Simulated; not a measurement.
**Na2SrAl4B4O14: Quadrupolar parameters**

The cell is a computed structure from the Materials Project (it need not be an observed phase), taken as it stands.

Space group P3 (No. 143); a = 4.9529, c = 15.9895 Å, γ = 120.00°.

```
site  Wyckoff  site symmetry       x       y       z
 Na1       1a            3..  0.0000  0.0000  0.2942
 Na2       1a            3..  0.0000  0.0000  0.5219
  Sr       1a            3..  0.0000  0.0000  0.9911
 Al4       1b            3..  0.3333  0.6667  0.8494
 Al5       1c            3..  0.6667  0.3333  0.3609
 Al6       1c            3..  0.6667  0.3333  0.1446
 Al7       1b            3..  0.3333  0.6667  0.6367
  B8       1b            3..  0.3333  0.6667  0.3903
  B9       1c            3..  0.6667  0.3333  0.8983
 B10       1c            3..  0.6667  0.3333  0.5964
 B11       1b            3..  0.3333  0.6667  0.1050
 O12       1c            3..  0.6667  0.3333  0.2513
 O13       1b            3..  0.3333  0.6667  0.7451
 O14       3d              1  0.6114  0.0315  0.5938
 O17       3d              1  0.3772  0.9658  0.1028
 O20       3d              1  0.3594  0.9585  0.3883
 O23       3d              1  0.5902  0.0252  0.9033
```

One atom of each set is listed.

All values are calculated (DFT, r2SCAN, plane waves and PAW, scalar-relativistic, 500 eV cutoff, Γ-centred 5×5×2 k-points, Fermi–Dirac smearing 0.02 eV), not measured.

V_zz is the principal component of the electric field gradient with the largest magnitude, η = (V_xx − V_yy)/V_zz and C_Q = eQV_zz/h.

²³Na: I = 3/2, Q = 104.0 mb; Sr-87: I = 9/2, Q = 305.0 mb; ²⁷Al: I = 5/2, Q = 146.6 mb; B-10: I = 3, Q = 84.59 mb; O-17: I = 5/2, Q = -25.58 mb. Q values from Pyykkö, Mol. Phys. 116, 1328 (2018).

Question: Which values are expected at the nuclei?

Answer: 

```json
{"site": "Na1", "atoms": "1", "first shell": "3 O at 2.42 Å; also 3 O at 2.94 Å", "V_zz (10²¹ V/m²)": "-0.025", "η": "0.00", "C_Q (MHz)": "-0.063"}
{"site": "Na2", "atoms": "1", "first shell": "3 O at 2.31 Å; also 6 O at 2.85–3.17 Å", "V_zz (10²¹ V/m²)": "0.38", "η": "0.00", "C_Q (MHz)": "0.949"}
{"site": "Sr", "atoms": "1", "first shell": "6 O at 2.52–2.65 Å", "V_zz (10²¹ V/m²)": "-3.11", "η": "0.00", "C_Q (MHz)": "-22.9"}
{"site": "Al4", "atoms": "1", "first shell": "4 O at 1.67–1.80 Å", "V_zz (10²¹ V/m²)": "-4.43", "η": "0.00", "C_Q (MHz)": "-15.7"}
{"site": "Al5", "atoms": "1", "first shell": "4 O at 1.75–1.77 Å", "V_zz (10²¹ V/m²)": "0.71", "η": "0.00", "C_Q (MHz)": "2.50"}
{"site": "Al6", "atoms": "1", "first shell": "4 O at 1.71–1.79 Å", "V_zz (10²¹ V/m²)": "-2.15", "η": "0.00", "C_Q (MHz)": "-7.61"}
{"site": "Al7", "atoms": "1", "first shell": "4 O at 1.73–1.77 Å", "V_zz (10²¹ V/m²)": "-1.07", "η": "0.00", "C_Q (MHz)": "-3.80"}
{"site": "B8", "atoms": "1", "first shell": "3 O at 1.39 Å", "V_zz (10²¹ V/m²)": "2.57", "η": "0.00", "C_Q (MHz)": "5.26"}
{"site": "B9", "atoms": "1", "first shell": "3 O at 1.38 Å", "V_zz (10²¹ V/m²)": "2.75", "η": "0.00", "C_Q (MHz)": "5.62"}
{"site": "B10", "atoms": "1", "first shell": "3 O at 1.38 Å", "V_zz (10²¹ V/m²)": "2.68", "η": "0.00", "C_Q (MHz)": "5.49"}
{"site": "B11", "atoms": "1", "first shell": "3 O at 1.39 Å", "V_zz (10²¹ V/m²)": "2.64", "η": "0.00", "C_Q (MHz)": "5.40"}
{"site": "O12", "atoms": "1", "first shell": "2 Al at 1.71–1.75 Å, angle 180°; also 3 Na at 2.94 Å", "V_zz (10²¹ V/m²)": "3.45", "η": "0.00", "C_Q (MHz)": "-2.14"}
{"site": "O13", "atoms": "1", "first shell": "2 Al at 1.67–1.73 Å, angle 180°", "V_zz (10²¹ V/m²)": "4.75", "η": "0.00", "C_Q (MHz)": "-2.94"}
{"site": "O14", "atoms": "3", "first shell": "1 B at 1.38 Å, 1 Al at 1.77 Å, angle 136°; also 2 Na at 2.31–3.17 Å", "V_zz (10²¹ V/m²)": "7.04", "η": "0.92", "C_Q (MHz)": "-4.35"}
{"site": "O17", "atoms": "3", "first shell": "1 B at 1.39 Å, 1 Al at 1.79 Å, angle 134°; also 1 Sr at 2.65 Å", "V_zz (10²¹ V/m²)": "7.04", "η": "0.72", "C_Q (MHz)": "-4.36"}
{"site": "O20", "atoms": "3", "first shell": "1 B at 1.39 Å, 1 Al at 1.77 Å, angle 133°; also 2 Na at 2.42–2.85 Å", "V_zz (10²¹ V/m²)": "7.26", "η": "0.46", "C_Q (MHz)": "-4.49"}
{"site": "O23", "atoms": "3", "first shell": "1 B at 1.38 Å, 1 Al at 1.80 Å, angle 137°; also 2 Sr at 2.52–3.19 Å", "V_zz (10²¹ V/m²)": "6.63", "η": "0.94", "C_Q (MHz)": "-4.10"}
```

An axis of threefold or higher order runs through Na1, Na2, Sr, Al4, Al5 and Al6 and others, so V_zz lies along it and η is zero. At O17 and O20 V_zz points along the shorter of its two bonds, to B (within 12°) in each case.

The largest force is 0.3 eV/Å, so the atoms aren't at the calculated equilibrium and relaxing them would move these values. Without spin–orbit coupling (the program notes it for Sr) the gradients can shift by some per cent, and by up to a factor of two, as the program warns. With these PAW files V_zz is typically within 2 to 3 % of all-electron values, but misses above 10 % occur on Al. Where η is near 1 the sign of V_zz means little.

Hardware: 1 thread of AMD EPYC 7R13 Processor (Zen 3) (x86_64; 4 cores open to the job, memory cap 2.5 GiB, no GPU), a shared host with a load of 0.7 a core. Wall time 1.7 min, CPU time 1.7 min, peak memory 1.4 GiB.
